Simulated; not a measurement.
With PBE (plane waves, PAW), Co2SiB2 in the orthorhombic phase (Cmmm; Si on 2a, Co on 4j, B on 4i) relaxes to a = 3.006 Å, b = 10.464 Å, c = 2.734 Å. Against the elements it lies at -0.16 eV/atom, with no fitted shifts.

Electronic character: metallic (no gap). The magnetic state found is non-magnetic (starting moments vanished).

The start of the workflow was typed in or built on a structure type; neither database checked (COD, Materials Project) lists it. Whether it is the stable phase at ambient conditions was not checked. Symmetry was held in the PBE relaxation; whether a distortion lowers the energy is not shown. The workflow began spin-polarised and lost its moments. The references are the lowest solids computed at this level, not always the standard phases.

Potentials: the later of the program's two PAW sets.
